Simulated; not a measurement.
Formation energies at 0 K from PBE in a plane-wave PAW code, against the elements in the same set-up, with no fitted corrections:

| phase | ΔH_f (eV/atom) |
|---|---|
| HfN, rock salt | -1.650 |
| Hf2N, anti-rutile | -1.187 |
| Hf3N2, R-3m (Hf on 6c, Hf on 3a, N on 6c) | -1.400 |
| Hf3N4, Pnma (Pearson symbol oP28) | -1.572 |

Question: Is Hf3N4, Pnma (Pearson symbol oP28) stable against these phases and the elements?

Answer: The lowest competing mixture is 0.86 HfN + 0.14 N (fractions of atoms) at -1.414 eV/atom, so it lies 158 meV/atom below it and is stable within this set. The full set behind this holds at least three quarters of the ordered compounds of these elements in the selection from the Crystallography Open Database that was checked; others could change the result.

Standing as an ambient phase not checked: Hf3N4, Pnma (Pearson symbol oP28); Hf2N, anti-rutile; Hf3N2, R-3m (Hf on 6c, Hf on 3a, N on 6c). All cells were relaxed under the symmetry of their starts (and spin orders); stability against distortions was not tested throughout. Rows with no word on spin ran without spin polarisation. Spin–orbit coupling is left out wherever it is not named.

Potentials: the later of the program's two PAW sets.

Formation energies count from the lowest solids of the elements computed at the same level, not from gases.
